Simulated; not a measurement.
CdPS3:
```
CdPS3
1.0
    3.05552     5.29339     0.00000
   -3.05552     5.29339     0.00000
   -1.99475     0.00000     6.40804
Cd P S
2 2 6
Cartesian
  0.00000   7.06981   0.00000
  0.00000   3.51697   0.00000
 -3.05740   5.29339   1.11487
  1.06264   5.29339   5.29317
 -2.08795   3.60729   1.68455
  0.09320   6.97949   4.72349
  0.09320   3.60729   4.72349
 -2.08795   6.97949   1.68455
 -3.09523   5.29339   4.74752
  1.10048   5.29339   1.66052
```

Relaxed with LDA.

Question: Give charges and volumes of the independent atoms from Bader basins, LDA in a plane-wave PAW code.

Answer: 

```tsv
atom	Bader charge (e)	Bader volume (Å³)
Cd1	+0.81	16.6
P3	+1.04	11.4
S5	-0.61	25.5
S9	-0.62	24.7
```

Space group C2/m. The workflow started from a Materials Project entry (that database holds measured and hypothetical structures alike); the Crystallography Open Database copy checked does not list it. COD files the formula under space group No. 146, so this cell is another polymorph or a model. Whether it is the stable phase at ambient conditions was not checked. Symmetry was held in the LDA relaxation; its stability against distortions is not shown here. A crystal of weakly bound layers computed without a dispersion correction: the cell and the soft elastic constants depend strongly on that.

Potentials: the later of the program's two PAW sets.
